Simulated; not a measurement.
Single point with PBE, no spin polarisation. Cutoff 420 eV, PAW datasets, 5×5×4 Γ-centred k mesh, fermi-dirac filling (width 0.1 eV).

Computed maps in the lattice plane spanned by a (left to right, 5.32 Å, 16 points from zero) and b (bottom to top, 5.32 Å, 16 points from zero), 113° apart, at height 0.000 along c. The fields are smooth PAW ones with compensation charges, not the true ones near nuclei.

Valence density. Digits on a logarithmic scale: 0 up to 0.03 e/Å³, each further digit a factor of 1.6, 9 from 1.3 e/Å³ up:
```
9986544333345799
9865555554446799
7655579965456777
5555999985566665
4457999975666544
4459999965665443
3359999655555543
3356876545678653
3345555556999953
4344566569999954
4445666579999754
5566665589999555
7777654569975556
9997644455555568
9997543333445689
9997544333445799
```

ELF. Ten even steps from '0' (0.05) to '9' (1.00):
```
1342110000001441
4420000000002344
3200011110012334
1100134210244221
1101388301454100
0001486101442000
0001231001110000
0001100000001100
0000011100132100
0000244101684100
1001454103883101
1122442012431001
3433210011110002
4443200000000024
1144100000011243
9143110000011341
```

The cell is Na₂Cu₂IO₆. Which atoms lie within 0.2 Å of this plane, and where (fractions of a and b)?

I at (0.00, 0.00), Cu at (0.66, 0.34), Cu at (0.34, 0.66). The whole cell:
```
CELL_PARAMETERS angstrom
2.92125 4.44139 0.00000
2.92125 -4.44139 0.00000
2.44779 0.00000 -5.56567
ATOMIC_POSITIONS crystal
I 0.00000 0.00000 0.00000
Cu 0.66475 0.33525 0.00000
Cu 0.33525 0.66475 0.00000
Na 0.18392 0.81608 0.50000
Na 0.81608 0.18392 0.50000
O 0.35680 0.03040 0.78790
O 0.96960 0.64320 0.21210
O 0.64320 0.96960 0.21210
O 0.03040 0.35680 0.78790
O 0.75740 0.75740 0.83600
O 0.24260 0.24260 0.16400
```

Origin: a known structure type with other elements, at an estimated volume, so it need not be a known compound. Caveats: many states at the Fermi level without spin polarisation, so a magnetic state may lie lower.

The run behind this (11 atoms in its input) took 41 s (wall time) on one thread (processor not recorded). The program was a development build.
